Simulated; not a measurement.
Input:

Input:
```yaml
crystal:
  lattice:
    - [2.521427201, 0.0, 0.0]
    - [-1.2607136005, 2.1836200099, 0.0]
    - [0.0, 0.0, 6.3212300974]
  atoms:
    - { symbol: B, position: [0.3333333333, 0.6666666667, 0.0069666261] }
    - { symbol: C, position: [0.3333333333, 0.6666666667, 0.2601118415] }
    - { symbol: C, position: [0.6666666667, 0.3333333333, 0.338680376] }
    - { symbol: C, position: [0.0, 0.0, 0.6642271549] }
    - { symbol: C, position: [0.6666666667, 0.3333333333, 0.5816424276] }
    - { symbol: C, position: [0.0, 0.0, 0.8993615739] }
kpoints:
  mp_grid: { grid: [18, 18, 7] }
basis: { xc_grid: 2 }
hamiltonian:
  xc: lda
  pseudopotentials: { kind: paw }
scf:
  occupations: { method: gaussian, width: 0.05 }
relax:
  f_tol: 0.002
  max_steps: 60
  cell: { stress_tol: 0.03 }
output: { eigenvalues: true }
```

Output (shortened):

```
Pseudopotential: B, paw, valence charge 3
Pseudopotential: C, paw, valence charge 4
Functional definition: SPW92
Crystal: 6 atoms, lattice volume = 34.804 Å³
Basis set: ecut = 420 eV, 699 PW (Γ), exchange–correlation on 36×36×90 points (8 copies of the dense FFT grid, shifted against one another)
Bands: 18, of which v1, the nominal top of the filled ones, is band 12 counted from 1 (11 counted from 0)
Symmetry: 6 space group operations
Space group: P3m1 (ITA 156), of the structure as read, at distance tolerance 3.3e-5 Å
k-points: 229 of 2268 (time reversal used)
SCF 1 converged in 7 iterations: F = -1363.817890 eV  dr2 = 4.39e-8
relax step   1: F+E_penalty+E_count = -1363.81789011 eV  Δ(F+E_penalty+E_count) = +0.000e0 eV  max|allowed force component| = 4.503e-2 eV/Å  Δτ_max = 0.0000 Å  P = +0.019 GPa  Ω = 34.804 Å³  (7 SCF iters, dr2 threshold 1.00e-7 eV, accepted)
Crystal: 6 atoms, lattice volume = 34.805 Å³
SCF 2 converged in 6 iterations: F = -1363.817926 eV  dr2 = 1.71e-13
relax step   2: F+E_penalty+E_count = -1363.81792633 eV  Δ(F+E_penalty+E_count) = -3.622e-5 eV  max|allowed force component| = 2.717e-2 eV/Å  Δτ_max = 0.0004 Å  P = +0.001 GPa  Ω = 34.805 Å³  energy of the carried Pulay correction = -7.086e-6 eV  (6 SCF …
Crystal: 6 atoms, lattice volume = 34.801 Å³
SCF 3 converged in 6 iterations: F = -1363.817967 eV  dr2 = 8.07e-12
relax step   3: F+E_penalty+E_count = -1363.81796658 eV  Δ(F+E_penalty+E_count) = -4.024e-5 eV  max|allowed force component| = 1.138e-2 eV/Å  Δτ_max = 0.0009 Å  P = +0.013 GPa  Ω = 34.801 Å³  energy of the carried Pulay correction = +1.544e-5 eV  (6 SCF …
Crystal: 6 atoms, lattice volume = 34.803 Å³
SCF 4 converged in 6 iterations: F = -1363.817981 eV  dr2 = 3.46e-12
relax step   4: F+E_penalty+E_count = -1363.81798106 eV  Δ(F+E_penalty+E_count) = -1.448e-5 eV  max|allowed force component| = 3.307e-3 eV/Å  Δτ_max = 0.0002 Å  P = +0.009 GPa  Ω = 34.803 Å³  energy of the carried Pulay correction = +6.336e-6 eV  (6 SCF …
Crystal: 6 atoms, lattice volume = 34.804 Å³
SCF 5 converged in 6 iterations: F = -1363.817971 eV  dr2 = 3.80e-14
relax step   5: F+E_penalty+E_count = -1363.81797080 eV  Δ(F+E_penalty+E_count) = +1.026e-5 eV  max|allowed force component| = 8.558e-4 eV/Å  Δτ_max = 0.0001 Å  P = -0.011 GPa  Ω = 34.804 Å³  energy of the carried Pulay correction = -4.352e-6 eV  (6 SCF …
Crystal: 6 atoms, lattice volume = 34.804 Å³
SCF 6 converged in 7 iterations: F = -1363.817990 eV  dr2 = 1.82e-15
relax step   6: F+E_penalty+E_count = -1363.81798983 eV  Δ(F+E_penalty+E_count) = -1.903e-5 eV  max|allowed force component| = 8.874e-4 eV/Å  Δτ_max = 0.0000 Å  P = -0.010 GPa  Ω = 34.804 Å³  stress off target by 1.06e-2 GPa  SCF on the basis re-selected at …
SCF converged after 7 iterations
Stability not checked: this state was not tested for a lower state beside it, because too few of the mixer's solves of this state at the end of the SCF gave a …
Free energy (F): -1363.817990 eV
Harris-Foulkes:  -1363.817990 eV  (|F-HF|=2.27e-13)
Internal energy: -1363.816937 eV  (E = F + TS)
E sigma→0 (E₀):  -1363.817463 eV
Entropy (-TS):   -0.001053 eV (-0.176 meV/atom)
Fermi energy:    11.590531 eV
--- Per-component energies (eV) ---
  E_band       = 90.678488
  E_kinetic    = 512.394339
  E_local      = -364.125017  (includes V_loc(G=0)·N_el)
  E_nonlocal   = 152.378154
  E_hartree    = 85.429013
  E_xc         = -274.643969
  E_vxc        = -340.110537  (∫ρ·V_xc dr)
  E_paw        = -531.405296  (= ΣΔE_a)
  E_vpaw       = -40.716522  (= ΣTr[D̂ρ^β])
  E_aug_tail   = 0.000046  (compensation charges beyond the density's cutoff)
  E_ewald      = -944.204203
  E_core_change = 0.359997  (= ΣΔE_core)
  E_smearing   = -0.001053  (= −TS)
  E_closure    =  0.000000  (closes the sum)
  Σ components = -1363.817990   (vs F -1363.817990, Δ=0.00e0)
--- Forces (eV/Å), atoms counted from 1 ---
  atom   1  B      0.00000000     0.00000000     0.00010511
  atom   2  C      0.00000000     0.00000000    -0.00015969
  atom   3  C      0.00000000     0.00000000    -0.00000459
  atom   4  C      0.00000000     0.00000000    -0.00029973
  atom   5  C      0.00000000     0.00000000     0.00088738
  atom   6  C      0.00000000     0.00000000    -0.00052850
  max |Σ_I F_I| component: 2.01e-8 eV/Å
--- Stress (GPa, compression-positive) ---
       -0.010376       0.000000       0.000000
        0.000000      -0.010376       0.000000
        0.000000       0.000000      -0.010553
  P = ⅓ Tr σ = -0.0104 GPa (-0.104 kbar)
--- Band table (eV; the first three rows and the last of 229) ---
  k-point 0: bands = ["-8.4913", "-5.7924", "-3.8799", "3.2344", "4.0743", "9.8850", "9.8850", "11.1737", "11.1737", "12.5565", "14.1882", "14.1882", "18.5200", "18.5200", "18.6228", "20.5912", "20.5912", "21.1878"]
  k-point 1: bands = ["-8.4638", "-5.9813", "-3.5712", "2.2094", "5.1736", "9.8723", "9.8723", "11.2122", "11.2122", "12.1669", "14.1200", "14.1200", "18.6475", "18.6475", "18.8697", "20.5320", "20.5320", "21.1284"]
  k-point 2: bands = ["-8.3958", "-6.3152", "-2.8869", "0.9829", "6.6289", "9.8452", "9.8452", "11.1906", "11.2998", "11.2998", "13.9678", "13.9678", "18.9683", "18.9683", "19.4271", "20.3589", "20.3589", "20.9450"]
  k-point 228: bands = ["-1.5141", "-1.2821", "0.1428", "1.2041", "1.6496", "2.4747", "4.7258", "5.9685", "6.2774", "6.7041", "6.8541", "8.2234", "20.4017", "20.6336", "21.0674", "22.8171", "23.3105", "24.5464"]
--- Relaxed structure (5 steps of the walk, 5 accepted, 1 SCFs on fresh bases) ---
  F+E_penalty+E_count = -1363.81798983 eV   max|allowed force component| = 8.874e-4 eV/Å   (the final SCF, on the basis selected at the relaxed cell)
  cell:  # Å, volume = 34.8043 Å³
    - [2.5213536199858, 0.0, 0.0]
    - [-1.2606768099929, 2.1835562868315583, 0.0]
    - [0.0, 0.0, 6.321714144948019]
  atoms:
    - { symbol: B, position: [0.3333333333333333, 0.6666666666666666, 0.0068583331941787] }
    - { symbol: C, position: [0.3333333333333333, 0.6666666666666666, 0.26020262051608434] }
    - { symbol: C, position: [0.6666666666666666, 0.3333333333333333, 0.33851419282694595] }
    - { symbol: C, position: [0.0, 0.0, 0.6641421613196979] }
    - { symbol: C, position: [0.6666666666666666, 0.3333333333333333, 0.5817613851707341] }
    - { symbol: C, position: [0.0, 0.0, 0.8995113069723588] }
```

Cost: very roughly 70 core-seconds on shared cores.

The first step of the workflow began from a Materials Project structure, measured or hypothetical; the Crystallography Open Database copy checked does not list it. Its standing as an ambient phase is unchecked. The cell was relaxed with LDA under the symmetry of its start; its stability against distortions is not shown here. Its formation energy is positive at this level, so the cell may be metastable or incomplete.

Potentials: the later of the program's two PAW sets.

The program is a plane-wave DFT code.
